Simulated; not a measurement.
One crystal and one scan (energy against volume) at two levels, PBE (plane waves to 420 eV, PAW, scalar-relativistic) and r2SCAN (plane waves to 500 eV, PAW, scalar-relativistic), each from its own relaxed cell and on its own mesh. The cell shown is that of PBE.

Ni$_{2}$Si (Co2Si type, space group Pnma)

```yaml
crystal:
  lattice:
    - [5.01985, 0.00000, 0.00000]
    - [0.00000, 3.73130, 0.00000]
    - [0.00000, 0.00000, 7.07663]
  atoms:
    - { symbol: Ni, position: [0.54070, 0.25000, 0.79598] }
    - { symbol: Ni, position: [0.04070, 0.25000, 0.70402] }
    - { symbol: Ni, position: [0.45930, 0.75000, 0.20402] }
    - { symbol: Ni, position: [0.95930, 0.75000, 0.29598] }
    - { symbol: Ni, position: [0.16955, 0.25000, 0.06030] }
    - { symbol: Ni, position: [0.66955, 0.25000, 0.43970] }
    - { symbol: Ni, position: [0.83045, 0.75000, 0.93970] }
    - { symbol: Ni, position: [0.33045, 0.75000, 0.56030] }
    - { symbol: Si, position: [0.71295, 0.25000, 0.11462] }
    - { symbol: Si, position: [0.21295, 0.25000, 0.38538] }
    - { symbol: Si, position: [0.28705, 0.75000, 0.88538] }
    - { symbol: Si, position: [0.78705, 0.75000, 0.61462] }
```

E(V) scan at fixed shape, V₀ the volume above. The atoms relax within the cell's symmetry.

Energies are smeared free energies. Ni2Si is run without spin polarisation. Ni2Si was relaxed with its symmetry unable to fall. Relaxed Ni2Si has the space group of a phase filed in the COD or a table of measured cells, and wasn't matched to it further. With the shape held, the modulus is that of even scaling; a crystal free to change shape is softer. Percentages come from the unrounded values. Both scans cover V/V₀ from 0.940 to 1.060.

Results of PBE:

```
Item                                                                         Result
---------------------------------------------------------------------------  ------
Lattice constant a (Å)                                                        5.020
Lattice constant b (Å)                                                        3.731
Lattice constant c (Å)                                                        7.077
Relaxed volume (Å³/atom)                                                      11.05
Pressure at the smallest volume (GPa)                                          14.1
Energy cost of the largest compression (meV/atom)                                27
Bulk modulus at fixed cell shape B₀ (third-order Birch-Murnaghan fit) (GPa)   196.2
Pressure for 5 % compression (fit) (GPa)                                       11.4
```

**Question.** What does r2SCAN give for the same quantities?

**Answer.** 
| quantity | r2SCAN | PBE − r2SCAN |
|---|---|---|
| Lattice constant a (Å) | 4.938 | +0.082 (+1.7 %) |
| Lattice constant b (Å) | 3.696 | +0.035 (+1.0 %) |
| Lattice constant c (Å) | 7.008 | +0.069 (+1.0 %) |
| Relaxed volume (Å³/atom) | 10.66 | +0.39 (+3.7 %) |
| Pressure at the smallest volume (GPa) | 15.7 | -1.6 (-10 %) |
| Energy cost of the largest compression (meV/atom) | 30 | -7 % |
| Bulk modulus at fixed cell shape B₀ (third-order Birch-Murnaghan fit) (GPa) | 218.7 | -22.5 (-10 %) |
| Pressure for 5 % compression (fit) (GPa) | 12.7 | -1.3 (-10 %) |

PBE gives the higher value for: lattice constant a; lattice constant b; lattice constant c; relaxed volume. PBE gives the lower value for: pressure at the smallest volume; energy cost of the largest compression; bulk modulus at fixed cell shape B₀; pressure for 5 % compression.

(Under strain, the slope of the energy per volume gives the stress and its curvature an elastic modulus.)
